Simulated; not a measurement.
## wurtzite-structured CmTe

The computed numbers are results of PBE, scalar-relativistic (collinear spin) in a plane-wave PAW code at 420 eV, 10×10×4 k-mesh, Gaussian smearing of 0.05 eV. The datasets are the program's generated set soft_2.

```
Cm Te
1.0
     4.43239    0.00000    0.00000
    -2.21620    3.83857    0.00000
     0.00000    0.00000    9.51284
Cm Te
2 2
Direct
  0.66667 0.33333 0.97328
  0.33333 0.66667 0.47328
  0.66667 0.33333 0.65192
  0.33333 0.66667 0.15192
```

This is a trial structure: such lanthanide and actinide compounds mostly take the rock-salt structure.

Magnetic state: ferromagnetic, site spin moments Cm 6.89 μB.

Question: Which orbitals carry the states at the Fermi level, and how many states are there?

Answer: Within 0.1 eV of it: Cm 5f 79 %, Cm 6d 15 % (shares among the projected shells). The Fermi level sits on a steep edge: the density of states is 3.6, 5.8 and 30.6 states/eV per cell at −0.1, 0 and +0.1 eV.

Density of states (tetrahedra, averaged over 0.3 eV; states/eV per cell of 4 atoms; energy in eV from the Fermi level; projections on Löwdin-orthogonalised atomic orbitals, summed over sites):

```csv
E,total,Cm 5f up,Cm 5f down,Te 5p,Cm 6d up,Cm 6d down
-5.50,0.0,0.0,0.0,0.0,0.0,0.0
-5.20,0.1,0.0,0.0,0.1,0.0,0.0
-4.90,0.5,0.1,0.0,0.3,0.0,0.0
-4.60,2.8,0.5,0.0,1.5,0.3,0.0
-4.30,3.8,0.8,0.0,1.9,0.5,0.1
-4.00,13.8,7.4,0.1,4.5,0.4,0.6
-3.70,33.4,30.9,0.0,1.6,0.2,0.3
-3.40,6.7,4.2,0.0,1.5,0.4,0.3
-3.10,8.8,1.5,0.1,5.3,0.9,0.6
-2.80,4.9,0.4,0.1,3.4,0.4,0.4
-2.50,7.3,0.4,0.2,5.1,0.7,0.7
-2.20,4.0,0.3,0.1,2.8,0.5,0.3
-1.90,0.6,0.1,0.0,0.4,0.1,0.0
-1.60,0.0,0.0,0.0,0.0,0.0,0.0
-1.30,0.0,0.0,0.0,0.0,0.0,0.0
-1.00,0.0,0.0,0.0,0.0,0.0,0.0
-0.70,0.0,0.0,0.0,0.0,0.0,0.0
-0.40,3.2,0.0,0.0,0.2,2.4,0.0
-0.10,4.4,0.0,1.4,0.2,2.0,0.1
0.20,39.1,0.0,36.8,0.2,0.5,0.9
0.50,9.2,0.0,6.1,0.4,1.9,0.3
0.80,3.4,0.0,0.2,0.2,1.8,0.7
1.10,5.5,0.0,0.5,0.4,1.3,2.4
1.40,3.2,0.0,0.2,0.2,1.3,1.1
1.70,3.1,0.0,0.1,0.2,1.6,0.8
2.00,5.6,0.0,0.1,0.4,1.6,2.5
2.30,4.4,0.0,0.0,0.4,1.7,1.4
2.60,4.4,0.0,0.0,0.3,2.1,0.9
2.90,5.4,0.0,0.0,0.4,2.7,1.2
3.20,4.6,0.0,0.1,0.4,1.0,2.0
3.50,4.7,0.0,0.1,0.6,1.0,1.7
3.80,4.6,0.0,0.0,0.7,0.9,1.4
4.10,6.0,0.0,0.0,0.9,1.0,2.1
```

Without a U the 5f levels of Cm lie too near the Fermi level, so their share of the states there, and what hangs on it, is overstated. These numbers lack spin–orbit coupling. The run wasn't fully tested for a lower electronic state. Site moments are of spin, integrated over atomic spheres.

Time and hardware: the run behind this (4 atoms in its input, 2 SCF iterations) took 3.4 min of wall time on 2 threads (processor not recorded). The program was a development build.
